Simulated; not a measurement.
FeI2:
```yaml
crystal:
  lattice:
    - [3.90197, 0.00000, 0.00000]
    - [-1.95099, 3.37921, 0.00000]
    - [0.00000, 0.00000, 13.40361]
  atoms:
    - { symbol: Fe, position: [0.00000, 0.00000, 0.00000] }
    - { symbol: I, position: [0.33333, 0.66667, 0.11959] }
    - { symbol: I, position: [0.66667, 0.33333, 0.38041] }
    - { symbol: Fe, position: [0.00000, 0.00000, 0.50000] }
    - { symbol: I, position: [0.33333, 0.66667, 0.61959] }
    - { symbol: I, position: [0.66667, 0.33333, 0.88041] }
```

Relaxed with PBEsol. The run started spin-polarised and ended antiferromagnetic, with ferromagnetic Fe layers alternating along c in this doubled cell. Special points in fractions of this cell's reciprocal vectors: Γ (0.000, 0.000, 0.000); M (0.500, 0.000, 0.000); K (0.333, 0.333, 0.000); A (0.000, 0.000, 0.500); L (0.500, 0.000, 0.500); H (0.333, 0.333, 0.500).

Task: List the band energies nearest the Fermi level at these points for DFT-PBEsol with PAW potentials.

Result: In eV from the Fermi level; about four levels below and three above (degenerate sets whole), none deeper than 8.9 eV; points with the same levels are listed once.

| k | below | above |
|---|---|---|
| Γ ↑ | -0.32 -0.32 -0.26 -0.26 | 0.06 1.55 1.55 |
| M ↑ | -2.48 -0.92 -0.55 -0.49 | 0.13 0.31 1.37 1.37 |
| K ↑ | -2.56 -2.56 -1.14 -1.14 | 0.13 0.15 0.15 |
| A ↑ | -0.32 -0.32 -0.25 -0.25 | 0.08 1.55 1.55 |
| L ↑ | -2.52 -0.87 -0.55 -0.49 | 0.13 0.31 1.36 |
| H ↑ | -2.49 -2.49 -1.18 -1.18 | 0.13 0.17 0.17 |

Space group P-3m1 (CdI2 type). The workflow started from a Materials Project entry (that database holds measured and hypothetical structures alike); the Crystallography Open Database files this formula in space group No. 164, but the cells were not matched. Its standing as an ambient phase is unchecked. Symmetry was held in the PBEsol relaxation, as lowered by the spin order; its stability against distortions is not shown here. The final state is antiferromagnetic, chosen from 5 collinear starts compared on coarse meshes (ties went to the first, and starts can fall back to one state), not a proven ground state. No Hubbard U is applied. A crystal of weakly bound layers computed without a dispersion correction: the cell and the soft elastic constants depend strongly on that. The compound may be a true metal, but semilocal functionals without U, or a wrong spin order, can also close a gap. Point labels and valley counts follow the cell and symmetry of the run, lower than the named group. Scalar-relativistic: spin–orbit coupling is off unless named, which matters more the heavier the elements.

Potentials: the later of the program's two PAW sets.
